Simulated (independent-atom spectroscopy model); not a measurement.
**Nd₂Si₃Pd: ion backscattering**

Material: Nd₂Si₃Pd, density 6.341 g/cm³ (from a DFT-relaxed cell). Calculated for a thin film: kinematic factor at the mean atomic weight, Rutherford cross section in the laboratory frame with L'Ecuyer screening, area = atoms × cross section. Energy loss, isotope splitting and nuclear resonances are left out, resolution is ideal, and atoms about as light as the ion give no peak.

Conditions: 3 MeV ⁷Li ions, scattering angle 170°.

```
energy (keV)  assignment  relative intensity  kinematic factor  cross section (b/sr)
        1089          Si                 7.3            0.3630                 0.227
        2308          Pd                29.4            0.7694                  2.74
        2473          Nd               100.0            0.8243                  4.66
```

Question: How do the shares of the listed intensity compare with the atomic fractions?

Answer: Nd: 73.2 % of the intensity, 33.3 % of the atoms; Pd: 21.5 % of the intensity, 16.7 % of the atoms; Si: 5.3 % of the intensity, 50.0 % of the atoms. The Rutherford cross section grows roughly as Z².
